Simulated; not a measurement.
Task: Each is relaxed and computed with an electronic-structure code at the LDA level (PAW). Which is the only one with a gap?
A. AlBW, Cmcm (Al on 4c, B on 4c, W on 4c)
B. P2W, Cmc2_1 (P on 4a, P on 4a, W on 4a)
C. SiW, rock salt
D. WOF4, I4 (W on 2a, O on 2a, F on 8c)

Result: D, WOF4, I4 (W on 2a, O on 2a, F on 8c). WOF4: gap 4.51 eV (indirect); AlBW: metal; SiW: metal; P2W: metal. Constructed cells (a structure type filled with these elements, in neither database checked): SiW, rock salt. Standing as an ambient phase not checked: WOF4, I4 (W on 2a, O on 2a, F on 8c); AlBW, Cmcm (Al on 4c, B on 4c, W on 4c); P2W, Cmc2_1 (P on 4a, P on 4a, W on 4a). Weakly bound layers, chains or molecules computed without a dispersion correction, so cells and soft constants are ill determined: WOF4, I4 (W on 2a, O on 2a, F on 8c). Unstable at this level: SiW, rock salt. All cells were relaxed under the symmetry of their starts (and spin orders); stability against distortions was not tested throughout. Rows with no word on spin ran without spin polarisation. Scalar-relativistic: spin–orbit coupling is off unless named, which matters more the heavier the elements.

Potentials: the later of the program's two PAW sets.
